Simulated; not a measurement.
Here is the system:

ZrSiO₄ (zircon type, space group I4_1/amd)

```
CELL_PARAMETERS angstrom
     -3.33879     3.33879     3.01197
      3.33879    -3.33879     3.01197
      3.33879     3.33879    -3.01197
ATOMIC_POSITIONS crystal
  O  0.13587 0.31965 0.81621
  O  0.61413 0.93035 0.68379
  O  0.24656 0.93035 0.31621
  O  0.50344 0.31965 0.18379
  O  0.68035 0.86413 0.18379
  O  0.06965 0.75344 0.68379
  O  0.06965 0.38587 0.31621
  O  0.68035 0.49656 0.81621
  Si 0.50000 0.50000 0.00000
  Si 0.25000 0.75000 0.50000
  Zr 0.75000 0.25000 0.50000
  Zr 0.00000 0.00000 0.00000
```

A phonon eigenvector at Γ is frozen into this cell: atom i moves by Q times the vector below, so Q is the largest atomic displacement, in Å. The cell is held.

```json
[
 {"atom": "O1", "x": "-1.000", "y": "0.000", "z": "0.000"},
 {"atom": "O2", "x": "-1.000", "y": "0.000", "z": "0.000"},
 {"atom": "O3", "x": "1.000", "y": "0.000", "z": "0.000"},
 {"atom": "O4", "x": "1.000", "y": "0.000", "z": "0.000"},
 {"atom": "O5", "x": "0.000", "y": "1.000", "z": "0.000"},
 {"atom": "O6", "x": "0.000", "y": "-1.000", "z": "0.000"},
 {"atom": "O7", "x": "0.000", "y": "1.000", "z": "0.000"},
 {"atom": "O8", "x": "0.000", "y": "-1.000", "z": "0.000"}
]
```

Atoms not listed stay in place.

Calculation: PBE (plane waves to 420 eV, PAW, scalar-relativistic). k mesh 6×6×6 (Γ-centred), Fermi-Dirac smearing 0.05 eV. E stands for the smeared free energy. The PAW data are the program's earlier set. ZrSiO4 is run without spin polarisation. ZrSiO4 was relaxed with its symmetry unable to fall. ΔE is measured from the undisplaced structure.

The scan covers Q from -0.180 to 0.180 Å in 13 points.

Q: Is the energy the same for equal positive and negative displacements?

A: Even: the same for both signs.

Q: Is this a single well or a double well?

A: A single well with its minimum at or next to zero displacement.

Q: Which space group does the distorted structure have?

A: I4_122 (No. 98), lowered from I4_1/amd.

Q: What is the energy change at Q = 0.180 Å?

A: 1165 meV/cell.

Q: What harmonic wavenumber does the curvature at Q = 0 give?

A: 388 cm⁻¹.

(A displaced cell: forces are minus the slopes of the energy, force constants its curvatures, and phonons follow from these.)
